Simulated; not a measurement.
# Si₃B₄ and its competing phases

All numbers below come from an electronic-structure code, DFT PBE, scalar-relativistic, plane waves, PAW. All cells share a 420 eV cutoff and Γ-centred k meshes spaced at most about 0.3 Å⁻¹ (about 0.25 or finer for metals, 2π included). No spin polarisation.

The zero of energy is the elements' standard structures at the same level; no fitted shifts are applied.

These are static total energies at zero pressure.

The competitors are the elements and 2 reference phases of this chemical system (from databases or known types: SiB3, SiB6), relaxed at the same level; other known phases may be missing.

The candidate was reached from: 3-, 4-connected net.

```xyz
7
Lattice="4.8428 0.0000 0.0000 0.0000 4.8428 0.0000 0.0000 0.0000 4.8428" Properties=species:S:1:pos:R:3 pbc="T T T"
Si    0.0000    0.0000    2.4214
Si    2.4214    0.0000    0.0000
Si    0.0000    2.4214    0.0000
B     0.7477    0.7477    4.0950
B     4.0950    4.0950    4.0950
B     0.7477    4.0950    0.7477
B     4.0950    0.7477    0.7477
```

Question: Where does it stand against these competitors?

Answer: Not stable. Its formation energy is 0.693 eV/atom. The lowest competing mixture at this composition is this:

```json
{"phase": "Si", "space group": "-", "source": "element", "share of atoms": "0.2381", "ΔE_f (eV/atom)": "-0.0007"}
{"phase": "SiB3", "space group": "Imma (No. 74)", "source": "Materials Project", "share of atoms": "0.7619", "ΔE_f (eV/atom)": "-0.040"}
```

The lowest database cell of Si (-0.0007) lies slightly below the reference, hence the non-zero entry.

The mixture lies at -0.031 eV/atom, and the candidate lies 0.72 eV/atom above it. The candidate matches no cell in the subsets of the Crystallography Open Database and the Materials Project at hand. The margin is far too high for a likely synthesis.
